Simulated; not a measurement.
Relaxed C (rhombohedral graphite, space group R-3m):

```
C
1.0
    1.22764     0.70878     3.34924
   -1.22764     0.70878     3.34924
    0.00000    -1.41755     3.34924
C
2
Cartesian
  0.00000   0.00000   3.34939
  0.00000   0.00000   6.69834
```

In this cell atom 2 (C, nearest neighbour C at 1.418 Å; its periodic images, 2.5 Å or more away, move with it) is moved by s along Cartesian x, unit vector (1.000, 0.000, 0.000); all other atoms and the cell stay fixed.

Calculation: r2SCAN+rVV10 (plane waves to 500 eV, PAW, scalar-relativistic). k mesh 13×13×13 (Γ-centred), Fermi-Dirac smearing 0.05 eV. Energies are smeared free energies. Left out: 4 of 11 points, with atoms too close for the PAW data. Rhombohedral graphite is a semimetal, so energies and forces shift somewhat with the k mesh and the smearing. C was relaxed with its symmetry unable to fall. The relaxation of C began in C2/m and ended in this group. This is one of several known forms of C; the measured ambient cells at hand have space group No. 194 or 225 or 227. ΔE is measured from the undisplaced structure. The last digit holds for this mesh only.

```json
[
 {"s (Å)": "-0.258", "ΔE (meV/cell)": "1819.3"},
 {"s (Å)": "-0.172", "ΔE (meV/cell)": "830.2"},
 {"s (Å)": "-0.086", "ΔE (meV/cell)": "208.1"},
 {"s (Å)": "0.000", "ΔE (meV/cell)": "0.0"},
 {"s (Å)": "0.086", "ΔE (meV/cell)": "208.1"},
 {"s (Å)": "0.172", "ΔE (meV/cell)": "830.2"},
 {"s (Å)": "0.258", "ΔE (meV/cell)": "1819.3"}
]
```

Task: What force constant k = d²E/ds² at s = 0 does the table give?

Result: 56 eV/Å². It is the second difference of the nearest points, corrected with the next pair.

Task: With k = 56.52 eV/Å² from the forces, is the well harmonic out to s = 0.258 Å?

Result: ½ks² = 1881 meV/cell against the computed 1819 meV/cell, so the well is close to harmonic there.

(For displaced atoms, the force is minus the slope of the energy, and its curvature is a force constant, which sets phonon frequencies.)
